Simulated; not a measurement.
## Phonons of ThRh3 (AuCu3-type structure)

Method: r²SCAN, scalar-relativistic; no spin polarisation; PAW, 500 eV, Gaussian smearing of 0.15 eV; PAW files: the program's generated set soft_2.

```xyz
4
Lattice="4.1032 0.0000 0.0000 0.0000 4.1032 0.0000 0.0000 0.0000 4.1032" Properties=species:S:1:pos:R:3 pbc="T T T"
Th    0.0000    0.0000    0.0000
Rh    0.0000    2.0516    2.0516
Rh    2.0516    2.0516    0.0000
Rh    2.0516    0.0000    2.0516
```

The start was a prototype's sites filled with these elements; the Crystallography Open Database holds the compound in this structure.

Force constants come from finite displacements in a 2×2×2 supercell (the unit cell's 8×8×8 k-mesh, folded to it); the long-range dipole term is not included. Points in reciprocal vectors of this cell: Γ = (0.000, 0.000, 0.000), X = (0.000, 0.500, 0.000), M = (0.500, 0.500, 0.000), R = (0.500, 0.500, 0.500).

Q: Is the structure dynamically stable along this path, and where does the spectrum end?

A: Yes: no branch is imaginary beyond numerical noise. The highest frequency is 183 cm⁻¹, at R. Points that don't fit the supercell are interpolated.

Frequencies at the named points (cm⁻¹, imaginary ones negative):
```
point                                       ω (cm⁻¹)
    Γ      0 0 0 111 111 111 163 163 163 173 173 173
    X  74 74 101 101 125 142 145 145 146 149 153 153
    M    91 91 95 99 120 130 130 133 151 159 166 166
    R     61 61 61 87 87 149 149 149 169 169 169 183
```

Q: What does the harmonic approximation give for the vibrational free energy, entropy and heat capacity?

A: Zero-point energy 23.4 meV/atom.
```csv
T (K),F_vib (meV/atom),S (J/K per mole of atoms),C_V (J/K per mole of atoms)
100,17.8,14.6,19.0
200,-5.6,29.4,23.2
300,-41.4,39.1,24.1
400,-85.7,46.1,24.5
500,-136.4,51.6,24.7
600,-192.2,56.1,24.7
700,-252.4,59.9,24.8
800,-316.2,63.2,24.8
900,-383.2,66.1,24.9
1000,-453.1,68.7,24.9
```

The highest mode, 183 cm⁻¹, is worth 260 K. At 300 K the heat capacity has reached 97 % of the classical limit 3R = 24.9 J/K per mole of atoms, since all modes lie under k_BT.

The crystal is a metal or nearly so; low and unstable modes depend on mesh and smearing.

Cost: 11 min on 4 threads of Arm Neoverse V1 (shared host), peak memory 6.9 GiB.

Scalar-relativistic only: spin–orbit splittings of the heavy atoms' levels are missing.
